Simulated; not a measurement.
Total density of states per atom from the unnamed program at the r²SCAN level (PAW), in 0.25 eV bins, energy from the Fermi level:

```
E (eV) | states/eV/atom
    -7.85 |  0.04
    -7.60 |  0.05
    -7.35 | # 0.07
    -7.10 | # 0.08
    -6.85 | # 0.10
    -6.60 | # 0.13
    -6.35 | # 0.17
    -6.10 | ## 0.22
    -5.85 | ## 0.25
    -5.60 | ### 0.33
    -5.35 | ## 0.25
    -5.10 | ## 0.27
    -4.85 | ### 0.41
    -4.60 | ### 0.32
    -4.35 | ##### 0.56
    -4.10 | ####### 0.87
    -3.85 | ########## 1.24
    -3.60 | ############# 1.56
    -3.35 | ################# 2.08
    -3.10 | ##################### 2.44
    -2.85 | ################## 2.14
    -2.60 | ################### 2.21
    -2.35 | ################# 2.03
    -2.10 | #################### 2.32
    -1.85 | ################## 2.17
    -1.60 | ################### 2.22
    -1.35 | ####################### 2.69
    -1.10 | ########################## 3.09
    -0.85 | #################### 2.36
    -0.60 | ################ 1.86
    -0.35 | ####### 0.80
    -0.10 | ###### 0.70
     0.15 | ######### 1.11
     0.40 | ################### 2.32
     0.65 | ########################## 3.07
     0.90 | ############################## 3.57
     1.15 | ########## 1.20
     1.40 | ##### 0.65
     1.65 | ####### 0.83
     1.90 | ###### 0.70
     2.15 | ### 0.39
     2.40 | ### 0.30
     2.65 | ### 0.32
     2.90 | ### 0.42
     3.15 | ##### 0.55
     3.40 | ### 0.38
     3.65 | ## 0.25
```

Which of these materials gives this?
A) AlNi3, Cu3Au type
B) Lu2CCl2, R-3m (Lu on 6c, C on 3b, Cl on 6c)
C) SiO2, R-3m (Si on 3a, O on 6c)
D) CeNi5, P6/mmm (Ce on 1a, Ni on 3g, Ni on 2c)

D, CeNi5, P6/mmm (Ce on 1a, Ni on 3g, Ni on 2c). Within 0.5 eV of the Fermi level: Ni 3d 48 %, Ce 4f 40 %. Projections are on Löwdin-orthogonalised atomic valence shells; empty p or d shells of many metals are not among them.

The first step of the workflow began from a Materials Project structure, measured or hypothetical; the Crystallography Open Database files this formula in space group No. 191, but the cells were not matched. Whether it is the stable phase at ambient conditions was not checked. The r²SCAN relaxation kept the symmetry of its start, as lowered by the spin order; whether a distortion lowers the energy is not shown. Spin order of the final state: ferrimagnetic, chosen from 2 collinear starts compared on coarse meshes (ties went to the first, and starts can fall back to one state), not a proven ground state. Measured CeNi5 is an exchange-enhanced paramagnet without magnetic order, so the ordered moments and the spin splitting in this curve belong to the calculation, not to the real material. Caveat: open 4f shells can settle in a state that is not the lowest. Other orbital occupations within this spin state were not tried. No Hubbard U is applied. Scalar-relativistic: spin–orbit coupling is off unless named, which matters more the heavier the elements.

Potentials: the later of the program's two PAW sets.
